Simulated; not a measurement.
**Ir3Os: what symmetry allows forces and stress to be**

```xyz
4
Lattice="3.8119 0.0000 0.0000 0.0000 4.0428 0.0000 0.0000 0.0000 3.8119" Properties=species:S:1:pos:R:3 pbc="T T T"
Os    0.0000    0.0508    0.0000
Ir    0.0000    2.0869    1.9060
Ir    1.9060    2.0869    0.0000
Ir    1.9060   -0.1817    1.9060
```

These are results of an electronic-structure code, DFT PBEsol, scalar-relativistic, plane waves, PAW, not measurements.

Settings: cutoff 420 eV, Γ-centred mesh 10×10×10 on the computed 4-atom cell, Gaussian smearing of 0.10 eV; no spin polarisation.

This distorted cell has space group P4mm, with 8 operations.

Task: Without a calculation: in which directions can each atom feel a force?

Result: A force must be left unchanged by every operation that keeps its atom in place, so it lies in the space that those operations leave fixed. Atoms that the group maps onto each other feel forces of one size.
```csv
atom,site symmetry,operations at the site,equivalent to atom,allowed force (Cartesian)
Os1,4mm,8,1,"along (0.00, 1.00, 0.00)"
Ir2,2mm.,4,2,"along (0.00, 1.00, 0.00)"
Ir3,2mm.,4,2,"along (0.00, 1.00, 0.00)"
Ir4,4mm,8,4,"along (0.00, 1.00, 0.00)"
```

That leaves 3 independent force components of 12, tied by 1 condition that the forces sum to zero, so 2 remain. A relaxation in this cell that keeps the symmetry moves the atoms in these directions alone.

Task: And the stress tensor?

Result: It must be invariant under the point group, which leaves 2 independent components: yz, xz, xy vanish; xx = zz.

Task: Do the computed values obey this?

Result: Yes. Forces (eV/Å):
```
Os1  0.000 -0.029  0.000
Ir2  0.000 -1.065  0.000
Ir3  0.000 -1.065  0.000
Ir4  0.000  2.159  0.000
```

Stress (GPa, compression positive, xx yy zz yz xz xy): -6.41 -21.92 -6.41 0.00 0.00 0.00. The program imposes the same operations on density, forces and stress, so this confirms the analysis and is no independent test of the calculation.

Spin–orbit coupling is left out, which can shift energies with elements as heavy as these.

Time and hardware: the PBEsol single point behind this (4 atoms in its input) took 19 s on one thread (processor not recorded). The program was a development build.
